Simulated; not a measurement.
Relaxing a structure of W2C

The start is a generated cell, W2C built in the CdI2 structure type. Cell shape, volume and atoms are optimised at zero target pressure with PBEsol (plane waves to 420 eV, PAW, scalar-relativistic). The first steps use a coarse 9×9×5 k-mesh.

Starting cell:
```
CELL_PARAMETERS angstrom
      3.12568     0.00000     0.00000
     -1.56284     2.70691     0.00000
      0.00000     0.00000     5.04236
ATOMIC_POSITIONS crystal
  C  0.00000 0.00000 0.00000
  W  0.33333 0.66667 0.25200
  W  0.66667 0.33333 0.74800
```

Problem. What pressure does the first self-consistent step give?

Solution. -37 GPa (negative: the cell is under tension).

Problem. How much energy is released per atom?

Solution. 0.27 eV/atom.

Problem. How does the volume per atom move from start to end?

Solution. -13.2 %, from 14.22 to 12.34 Å³/atom.

Problem. How do the shortest distances between atoms change?

Solution. The closest pairs of elements (up to four, under 3.6 Å), start → end: C–W 2.21 → 2.11 Å; W–W 3.08 → 2.88 Å; C–C 3.13 → 3.03 Å.

Problem. What band gap does the relaxed structure have at this level?

Solution. No gap (metallic).

Problem. Give the final cell and atomic positions.

Solution. 
Space group P-3m1 (No. 164); a = b = 3.0341 Å, c = 4.6441 Å, α = β = 90.00°, γ = 120.00°

| atom | site | symmetry | x | y | z |
|---|---|---|---|---|---|
| C | 1a | -3m. | 0.0000 | 0.0000 | 0.0000 |
| W | 2d | 3m. | 0.3333 | 0.6667 | 0.2541 |

The space group stays P-3m1 (No. 164) (the run could not lower it); the end is AFLOW prototype AB2_hP3_164_a_d (C6, as in CdI2), with 3 atoms in the primitive cell. Final values are on a 18×18×10 k-mesh of the relaxed cell. No spin polarisation in the result.

The run could not lose the symmetry of its start.

The first start was generated by placing the elements on the sites of a structure type. Materials Project lists a structure of W2C in the same space group, P-3m1 (No. 164); the sites were not compared with it, nor with measured phases.
